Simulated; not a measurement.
# BaNa2V2CoO8, one structure, two calculations

Cell: a measured structure from the Crystallography Open Database (COD), its atoms then relaxed with PBE in this cell.

```
Na Ba V Co O
1.0
     5.54890    0.00000    0.00000
    -2.77445    4.80549    0.00000
     0.00000    0.00000    7.07410
Na Ba V Co O
2 1 2 1 8
Cartesian
  2.7745 1.6018 4.6786
  0.0000 3.2037 2.3955
  0.0000 0.0000 0.0000
  0.0000 3.2037 5.4351
  2.7745 1.6018 1.6390
  0.0000 0.0000 3.5370
  2.7745 1.6018 7.0089
  0.0000 3.2037 0.0652
  1.3869 0.8007 2.2795
  4.1620 0.8007 2.2795
  2.7745 3.2040 2.2795
  0.0000 1.6015 4.7946
  -1.3875 4.0047 4.7946
  1.3875 4.0047 4.7946
```

Atom numbers follow the list; atoms alike are taken as one site, whose name carries the number of the first.

First run. All values are calculated (DFT, PBE, plane waves and PAW, scalar-relativistic, collinear spin, 420 eV cutoff, Γ-centred 4×4×3 k-points, Fermi–Dirac smearing 0.02 eV), not measured. Start moments as typed (μB): 3 on each Co, none on the rest.

| site | atom | V_zz (10²¹ V/m²) | η | m (μB) |
| --- | --- | --- | --- | --- |
| Na | 1 | -0.52 | 0.00 | 0.00 |
| Ba | 3 | -17.11 | 0.00 | 0.00 |
| V | 4 | -3.09 | 0.00 | 0.03 |
| Co | 6 | -7.35 | 0.00 | 2.45 |
| O7 | 7 | 0.60 | 0.00 | 0.00 |
| O9 | 9 | 3.12 | 0.35 | 0.05 |
| O10 | 10 | 3.12 | 0.35 | 0.05 |

Second run. The same atoms and settings, except that a Hubbard term is added (U = 3.4 eV on Co d).

Question: What does the second run give?

Answer: 

```csv
site,atom,V_zz,η,change of V_zz,m (μB)
Na,1,-0.51,0.05,+0.01,0.00
Ba,3,-17.18,0.01,-0.07,0.00
V,4,-3.03,0.03,+0.06,0.05
Co,6,11.67,0.24,–,2.53
O7,7,0.62,0.21,+0.02,0.00
O9,9,2.90,0.26,-0.22,0.02
O10,10,2.89,0.10,-0.23,0.03
```

The largest change of V_zz along a kept axis is on O10, from 3.12 to 2.89. The whole tensor moves most on Co, by 10.38 along its most changed direction. In per cent, |V_zz| changes by 0 on Ba, -2 on V, -7 on O (all sites that start above 2, bar those whose gradient vanishes or changes sign or whose main axis turns by over 40°). Where |V_zz| stays above 0.1 and the axes keep their order, η moves most on O10, from 0.35 to 0.10. On Co the largest principal value lies along another axis in the second run, so the two V_zz can't be compared directly. The first run finds no gap above 0.1 eV, the second does.

With these PAW files V_zz is typically within 2 to 3 % of all-electron values, but misses above 10 % occur on Co. All moments are parallel here, as the start or the cell imposes; many such compounds order antiparallel, where fields and spin densities carried over to other atoms largely cancel. The magnetic order is the one that the run reached from its start moments, not necessarily the measured one.
For the first run: With no gap above 0.1 eV, as in a metal, the gradients can converge slowly in k. Without spin–orbit coupling (the program notes it for Ba) the gradients can shift by some per cent, and by up to a factor of two, as the program warns. Semilocal functionals can leave a metal where correlation in the d or f shell opens a gap in the real compound, and that would change the values at and beside Co and V.
For the second run: The largest force is 0.6 eV/Å, so the atoms aren't at the calculated equilibrium and relaxing them would move these values. The electronic state that the run reached has lower symmetry than the atoms (orbital or charge order), so like atoms can differ and cubic sites can carry a gradient. The program didn't check the stability of this electronic state in full, so a lower one may lie near. Without spin–orbit coupling (the program notes it for Ba) the gradients can shift by some per cent, and by up to a factor of two, as the program warns.

Timing: of two timed runs behind this (inputs of 14 atoms), the shorter needed 2.3 min of wall time and the longer 11 min, on one thread of Arm Neoverse V1. Launch command: `dft run input.yaml --threads 1 --pin off --max-ram 3072MiB --backend cpu --events-out ev --progress --plain --runs-dir out`. The hosts were shared, so the times are rough. The program was a development build.
